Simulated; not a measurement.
Data:

SiMo2N:
```yaml
crystal:
  lattice:
    - [2.95804, 0.00000, 0.00000]
    - [-1.47902, 2.56174, 0.00000]
    - [0.00000, 0.00000, 12.87697]
  atoms:
    - { symbol: Si, position: [0.33333, 0.66667, 0.75000] }
    - { symbol: Si, position: [0.66667, 0.33333, 0.25000] }
    - { symbol: Mo, position: [0.33333, 0.66667, 0.09845] }
    - { symbol: Mo, position: [0.66667, 0.33333, 0.59845] }
    - { symbol: Mo, position: [0.66667, 0.33333, 0.90155] }
    - { symbol: Mo, position: [0.33333, 0.66667, 0.40155] }
    - { symbol: N, position: [0.00000, 0.00000, 0.00000] }
    - { symbol: N, position: [0.00000, 0.00000, 0.50000] }
```

This is the PBEsol-relaxed structure.

Task: All from plane-wave PAW PBEsol, unless another level is named. Estimate the electronic character.

Result: metallic (no gap).

Task: Predict the formation energy from the elements (no fitted shifts).

Result: -0.26 eV/atom.

Task: Next, the density of states at the Fermi level?

Result: 1.1 states/eV per atom (mean over ±0.08 eV).

Space group P6_3/mmc. The start of the workflow was typed in or built on a structure type; neither database checked (COD, Materials Project) lists it. Its standing as an ambient phase is unchecked. The cell was relaxed with PBEsol under the symmetry of its start; whether a distortion lowers the energy is not shown. The workflow began spin-polarised and lost its moments. The references are the lowest solids computed at this level, not always the standard phases (solids in place of the gases). Spin–orbit coupling is left out wherever it is not named.

Potentials: the earlier of the program's two PAW sets. The files were generated under PBE; for other functionals the program regenerates the frozen cores, and for LDA and PBEsol the local potential too.
